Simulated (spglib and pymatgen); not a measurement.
```cif
data_O8Ti4
_chemical_formula_sum 'Ti4 O8'
_space_group_name_H-M_alt 'P21/c'
_space_group_IT_number 14
_space_group_name_Hall '-P 2ybc'
_cell_length_a 4.81270
_cell_length_b 4.87188
_cell_length_c 5.04099
_cell_angle_alpha 90.000
_cell_angle_beta 99.856
_cell_angle_gamma 90.000
loop_
_atom_site_label
_atom_site_type_symbol
_atom_site_symmetry_multiplicity
_atom_site_Wyckoff_symbol
_atom_site_fract_x
_atom_site_fract_y
_atom_site_fract_z
_atom_site_occupancy
Ti1 Ti 4 e 0.27744 0.05281 0.21315 1
O1 O 4 e 0.55464 0.25763 0.03323 1
O2 O 4 e 0.06384 0.32303 0.35156 1
```

Question: Which lines does a powder of this crystal give with neutron radiation (λ = 1.5401 Å)?

Answer: Simulated powder pattern, neutron, λ = 1.5401 Å (kinematic, ideal powder, no thermal factors, coherent scattering alone; the 30 strongest lines at most, above 1 %, up to 2θ = 90°):

```
2θ (°)  I/Imax (%)       hkl
------  ----------  --------
33.70           53     (111)
36.13           32     (002)
36.86          100     (020)
37.87           88  (-1 0 2)
37.91           91     (200)
41.23           39     (021)
42.32           31  (-1 1 2)
42.35           66     (210)
44.23           14  (-1 2 1)
47.90           57     (112)
53.87           30  (-1 2 2)
53.90           14     (220)
64.13           16  (-3 0 2)
65.81           15  (-2 1 3)
70.79           16  (-3 2 1)
70.86           24     (222)
74.29           28     (132)
76.32           48  (-3 2 2)
79.58           27     (014)
79.66           42     (312)
81.50           18     (140)
83.25           21     (033)
83.28           19  (-1 4 1)
83.31           15  (-1 3 3)
83.74           21     (104)
83.91           41     (410)
85.67           16     (330)
86.96           17     (223)
87.30           34  (-1 2 4)
89.53           15     (042)
```

The structure is the DFT-relaxed one (GGA, GGA+U or r2SCAN) of Materials Project entry mp-430. By spglib and pymatgen, symprec 0.01 Å.
